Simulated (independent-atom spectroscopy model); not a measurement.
## Angle-resolved photoemission from 0.53 nm HfO₂ on Al₂O₃

Simulated: angle-resolved photoelectron peak ratio of a uniform film on a substrate, with effective attenuation lengths from TPP-2M inelastic mean free paths (nominal band gaps) corrected for elastic scattering by the single-scattering albedo, Dirac-Hartree-Slater cross sections, magic-angle geometry in the dipole approximation. Angles are from the surface normal. Film HfO₂ (8.71 g/cm³) on Al₂O₃ (3.95 g/cm³), photon energy 1253.6 eV, peaks Hf 4d5/2 (film) and Al 2s (substrate).

Attenuation lengths: 1.49 nm for the film peak in the film, 1.59 nm for the substrate peak in the film and 2.39 nm in the substrate.

The ratio is R = R∞·[1 − exp(−d/(L_f cos θ))]/exp(−d/(L_s cos θ)), with L_f and L_s the first two lengths and R∞ = 3.610 the ratio of the bulk signals, which holds the third.

| emission angle (°) | film/substrate ratio |
| --- | --- |
| 0 | 1.51 |
| 10 | 1.54 |
| 20 | 1.62 |
| 30 | 1.79 |
| 40 | 2.07 |
| 45 | 2.29 |
| 50 | 2.58 |
| 55 | 2.98 |
